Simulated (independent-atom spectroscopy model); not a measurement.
# X-ray reflectivity of Hf / Si

Calculated: specular X-ray reflectivity by Parratt recursion with Névot-Croce roughness and Henke factors; no beam divergence or background; θ is the grazing angle of incidence, not 2θ. Photon energy 17479.3 eV; layers from the top.

```
layer  density (g/cm³)  thickness (nm)  roughness of its top (nm)
   Hf            12.23            4.62                       0.99
   Si             2.33       substrate                       0.72
```

```
θ (°)  log₁₀ R
  0.1    -0.06
 0.15    -0.28
  0.2    -0.54
 0.25    -0.88
  0.3    -1.31
 0.35    -1.83
  0.4    -2.51
 0.45    -3.54
  0.5    -4.59
 0.55    -3.83
  0.6    -3.75
 0.65    -3.90
  0.7    -4.18
 0.75    -4.56
  0.8    -5.03
 0.85    -5.52
  0.9    -5.88
 0.95    -6.08
    1    -6.26
 1.05    -6.50
  1.1    -6.79
 1.15    -7.13
  1.2    -7.49
 1.25    -7.86
  1.3    -8.22
 1.35    -8.56
  1.4    -8.91
```

The reflectivity stays below one half from 0.2° on. Away from its ends the grid shows 1 minimum deeper than 0.02 in log₁₀ R, and log₁₀ R is -8.9 at 1.4°.
